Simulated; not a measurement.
Question: Free-standing sheets of MoP4Si2, MA2Z4 (prismatic core, outer Z over the empty site)-type layer and FGe2, diamond (111) sheet of 2 bilayers layer are relaxed with the unnamed program at the r²SCAN+D4 level (PAW), and their levels computed with HSE06. Aligned at the vacuum level, what band offsets and what type of junction result?

Answer: MoP4Si2: VBM -5.55, CBM -4.57 eV; FGe2: VBM -7.58, CBM -6.70 eV. Valence offset 2.02 eV (MoP4Si2 higher), conduction offset 2.13 eV (FGe2 lower): type III (broken gap).

Mismatch of the primitive lattice constants: 3.452 against 4.062 Å, 15.0 %.

Natural alignment of Kohn–Sham levels: no interface dipole, strain or quasiparticle shift.

All cells were relaxed under the symmetry of their starts (and spin orders); stability against distortions was not tested throughout. Rows with no word on spin ran without spin polarisation. Scalar-relativistic: spin–orbit coupling is off unless named, which matters more the heavier the elements. Constructed layers (a layer type filled with these elements): MoP4Si2, MA2Z4 (prismatic core, outer Z over the empty site)-type layer; FGe2, diamond (111) sheet of 2 bilayers layer.

Potentials: the later of the program's two PAW sets.
